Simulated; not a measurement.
Input and command of a calculation (plane waves; scalar-relativistic PAW potentials unless the input names others):

```yaml
crystal:
  lattice:
    - [6.3804027164, -2.7470511234, -0.0333467962]
    - [6.3804027164, 2.7470511234, -0.0333467962]
    - [-4.7311900568, 0.0, 9.66865274]
  atoms:
    - { symbol: Ba, position: [0.1842433154, 0.1842433154, 0.7108918629] }
    - { symbol: Ba, position: [0.8157566846, 0.8157566846, 0.2891081371] }
    - { symbol: Tl, position: [0.3977705549, 0.3977705549, 0.5427760111] }
    - { symbol: Tl, position: [0.6022294451, 0.6022294451, 0.4572239889] }
    - { symbol: Tl, position: [0.1563733899, 0.1563733899, 0.0386705988] }
    - { symbol: Tl, position: [0.8436266101, 0.8436266101, 0.9613294012] }
    - { symbol: Tl, position: [0.1153285683, 0.1153285683, 0.3102535256] }
    - { symbol: Tl, position: [0.8846714317, 0.8846714317, 0.6897464744] }
    - { symbol: Tl, position: [0.5470966105, 0.5470966105, 0.8811402373] }
    - { symbol: Tl, position: [0.4529033895, 0.4529033895, 0.1188597627] }
basis:
  ecutwfc: 420
kpoints:
  mp_grid: { grid: [8, 8, 4] }
hamiltonian:
  xc: lda+u
scf:
  occupations: { method: gaussian, width: 0.1 }
  max_iter: 50
output:
  forces: true
  eigenvalues: true
  stress: true
```

```bash
dft run input.yaml --threads 4 --pin off --max-ram 10240MiB --backend cpu --events-out ev --progress --plain --runs-dir out
```

Q: What will the program do with this input?

A: The program refuses it, because of an unknown functional (hamiltonian.xc: "pbe" → "lda+u"). With the sound run's settings it is accepted.

Abridged log:
```
Error: YAML parse error: error: line 22 column 7: hamiltonian.xc: unknown variant `lda+u`, expected one of `lda`, `lda-pw`, `pw92`, `pbe`, `pbesol`, `rpbe`, `revpbe`, `blyp`, `pbe0`, `revpbe0`, `b3lyp`, `b3lyp5`, `hse06`, `wpbeh`, `hiss`, `lc_wpbe`, `cam_b3lyp`, `hf`, `r2scan`, `r2scanh`, `r2scan0`, `r2scan50`
  --> <input>:22:7
   |
20 |   mp_grid: { grid: [8, 8, 4] }
21 | hamiltonian:
22 |   xc: lda+u
   |       ^ hamiltonian.xc: unknown variant `lda+u`, expected one of `lda`, `lda-pw`, `pw92`, `pbe`, `pbesol`, `rpbe`, `revpbe`, `blyp`, `pbe0`, `revpbe0`, `b3lyp`, `b3lyp5`, `hse06`, `wpbeh`, `hiss`, `lc_wpbe`, `cam_b3lyp`, `hf`, `r2scan`, `r2scanh`, `r2scan0`, `r2scan50`
23 | scf:
24 |   occupations: { method: gaussian, width: 0.1 }
   |
```